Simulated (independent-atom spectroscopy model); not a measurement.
**X-ray reflectivity of Co / Be / SnO₂ / Si**

Simulated: specular X-ray reflectivity by Parratt recursion with Névot-Croce roughness and Henke factors; no beam divergence or background; θ is the grazing angle of incidence, not 2θ. Photon energy 17479.3 eV; layers from the top.

```
layer  density (g/cm³)  thickness (nm)  roughness of its top (nm)
   Co             8.44            7.74                       0.91
   Be             1.65            9.88                       0.36
 SnO₂             6.45             2.6                       0.28
   Si             2.33       substrate                       0.69
```

(θ (°), log₁₀ R): (0.070, -0.01), (0.090, -0.02), (0.110, -0.05), (0.130, -0.17), (0.150, -0.15), (0.170, -0.17), (0.190, -0.27), (0.210, -0.51), (0.230, -0.99), (0.250, -1.27), (0.270, -1.28), (0.290, -1.48), (0.310, -1.96), (0.330, -2.21), (0.350, -1.94), (0.370, -1.90), (0.390, -2.14), (0.410, -2.74), (0.430, -3.04), (0.450, -2.53), (0.470, -2.37), (0.490, -2.44), (0.510, -2.68), (0.530, -3.02), (0.550, -3.30), (0.570, -3.47), (0.590, -3.77), (0.610, -4.42), (0.630, -4.22), (0.650, -3.67), (0.670, -3.44), (0.690, -3.38), (0.710, -3.45), (0.730, -3.60), (0.750, -3.83), (0.770, -4.12), (0.790, -4.47), (0.810, -4.94), (0.830, -5.40), (0.850, -4.97), (0.870, -4.52), (0.890, -4.25), (0.910, -4.12), (0.930, -4.10), (0.950, -4.18), (0.970, -4.36), (0.990, -4.67), (1.010, -5.21), (1.030, -6.56), (1.050, -5.61), (1.070, -5.02), (1.090, -4.75), (1.110, -4.63), (1.130, -4.61), (1.150, -4.68), (1.170, -4.84), (1.190, -5.13), (1.210, -5.64), (1.230, -6.98), (1.250, -6.23)

The reflectivity stays below one half from 0.21° on. Away from its ends the grid shows 6 minima deeper than 0.02 in log₁₀ R, and log₁₀ R is -6.2 at 1.25°.
